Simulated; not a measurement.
Ge:
Space group P6/mmm (No. 191); a = b = 10.7305 Å, c = 10.9008 Å, α = β = 90.00°, γ = 120.00°

```csv
atom,site,symmetry,x,y,z
Ge,6l,mm2,0.1324,0.2648,0.0000
Ge,12o,.m.,0.2095,0.4190,0.1871
Ge,4h,3m.,0.3333,0.6667,0.1123
Ge,12n,..m,0.3804,0.3804,0.3122
Ge,6k,m2m,0.2430,0.2430,0.5000
```

Relaxed at zero pressure with plane-wave PAW PBE.

Task: The volume is lowered by 6 % and shape and atoms relax at that volume. What pressure results, and how do the axes share the change?

Result: 3.6 GPa; a -2.0 %, b -2.0 %, c -2.2 %; the energy rises by 17 meV/atom.

Task: The gap sampled on the k-mesh is 0.57 eV before. And after?

Result: 0.78 eV.

Task: Give the new structure.

Result: 
Space group P6/mmm (No. 191); a = 10.519 Å, b = 10.519 Å, c = 10.663 Å, α = 90.00°, β = 90.00°, γ = 120.00°

| atom | site | symmetry | x | y | z |
|---|---|---|---|---|---|
| Ge | 6l | mm2 | 0.1324 | 0.2647 | 0.0000 |
| Ge | 12o | .m. | 0.2093 | 0.4185 | 0.1884 |
| Ge | 4h | 3m. | 0.3333 | 0.6667 | 0.1127 |
| Ge | 12n | ..m | 0.3809 | 0.3809 | 0.3146 |
| Ge | 6k | m2m | 0.2407 | 0.2407 | 0.5000 |

The phase is kept; no other phase was compared at this pressure.

The start of the workflow was typed in or built on a structure type; neither database checked (COD, Materials Project) lists it. It is not the phase usual at ambient conditions (space group No. 227). The cell was relaxed with PBE under the symmetry of its start; whether a distortion lowers the energy is not shown. Spin–orbit coupling is left out wherever it is not named.

Potentials: the later of the program's two PAW sets.
